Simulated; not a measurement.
According to DFT-PBEsol with PAW potentials, ZrTa in the orthorhombic phase (Cmcm; Zr on 4c, Ta on 4c) relaxes to a = 2.911 Å, b = 11.297 Å, c = 4.861 Å. Its formation energy from the elements is 0.20 eV/atom, with no fitted shifts.

Electronic character: metallic (no gap).

The bulk modulus is 140 GPa.

The start of the workflow was typed in or built on a structure type; neither database checked (COD, Materials Project) lists it. Its standing as an ambient phase is unchecked. Symmetry was held in the PBEsol relaxation; whether a distortion lowers the energy is not shown. No spin polarisation was allowed. Its formation energy is positive at this level, so the cell may be metastable or incomplete. Axis ratios of metals converge slowly with the k-mesh, so a and c are less sure than the volume. The references are the lowest solids computed at this level, not always the standard phases. Scalar-relativistic: spin–orbit coupling is off unless named, which matters more the heavier the elements.

Potentials: the earlier of the program's two PAW sets. The files were generated under PBE; for other functionals the program regenerates the frozen cores, and for LDA and PBEsol the local potential too.
